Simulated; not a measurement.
GeSe₂ in space group R3m (No. 160; Ge on 3a, Se on 3a, Se on 3a) at seven volumes, DFT-PBE with PAW potentials, shape and atoms relaxed at each. One row is withheld.

```json
[
 {"V (Å³/atom)": "20.239", "P (GPa)": "6.48"},
 {"V (Å³/atom)": "20.906", "P (GPa)": "3.95"},
 {"V (Å³/atom)": "21.573", "P (GPa)": "1.80"},
 {"V (Å³/atom)": "22.240", "P (GPa)": "0.00"},
 {"V (Å³/atom)": "22.907", "P (GPa)": "?"},
 {"V (Å³/atom)": "23.575", "P (GPa)": "-2.74"},
 {"V (Å³/atom)": "24.242", "P (GPa)": "-3.76"}
]
```

Fit the shown pressures and predict the withheld one.

P = (3/2)B₀(x^(7/2) − x^(5/2))[1 + (3/4)(B′ − 4)(x − 1)] with x = (V₀/V)^(2/3). Least squares on the six rows gives V₀ = 22.245 Å³/atom, B₀ = 54.3 GPa, B′ = 4.97. At V = 22.907, x = 0.9806 and P = -1.48 GPa. The run itself gave -1.50 GPa.

A made-up cell: these elements were put on the sites of a structure type; neither database checked (COD, Materials Project) lists it. Whether it is the stable phase at ambient conditions was not checked. The cell was relaxed with PBE under the symmetry of its start; whether a distortion lowers the energy is not shown. The layers are not weakly bound here: under compression the cell shrinks by a larger fraction within the layers than across them. No dispersion correction was used.

Potentials: the later of the program's two PAW sets.
